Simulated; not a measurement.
K2HgO2:
```
K2HgO2
1.0
   -1.99853     1.99853     7.03367
    1.99853    -1.99853     7.03367
    1.99853     1.99853    -7.03367
Hg O K
1 2 2
Cartesian
  0.00000   0.00000   0.00000
  0.00000   0.00000   1.98499
  0.00000   0.00000  12.08235
  0.00000   0.00000   4.65567
  0.00000   0.00000   9.41167
```

Relaxed with PBE. Special points in fractions of this cell's reciprocal vectors: Γ (0.000, 0.000, 0.000); X (0.000, 0.000, 0.500); P (0.250, 0.250, 0.250); N (0.000, 0.500, 0.000); M (0.500, 0.500, -0.500); S (0.270, 0.730, -0.270); S0 (-0.270, 0.270, 0.270); R (-0.040, 0.040, 0.500); G (0.500, 0.500, -0.040).

Question: List the band energies nearest the valence-band maximum at these points for plane-wave PAW PBE.

Answer: In eV from the valence-band maximum; about four levels below and three above (degenerate sets whole), none deeper than 8.9 eV; points with the same levels are listed once.

```csv
k,below,above
Γ,-0.82 -0.82 0.00 0.00,2.19 5.80 5.92
X,-1.31 -1.27 -0.26 -0.22,3.31 3.62 4.62
P,-1.29 -1.29 -0.24 -0.24,3.46 3.46 4.68
N,-1.66 -1.01 -0.62 -0.23,2.34 3.82 6.69
M,-0.78 -0.78 -0.01 -0.01,3.19 4.20 5.75
S,-1.72 -1.00 -0.61 -0.23,2.38 3.87 6.58
R,-1.30 -1.27 -0.27 -0.21,3.34 3.57 4.64
```

Space group I4/mmm. The workflow started from an entry of the Crystallography Open Database (COD). Its standing as an ambient phase is unchecked. The PBE relaxation kept the symmetry of its start; its stability against distortions is not shown here. Spin–orbit coupling is left out wherever it is not named.

Potentials: the later of the program's two PAW sets.
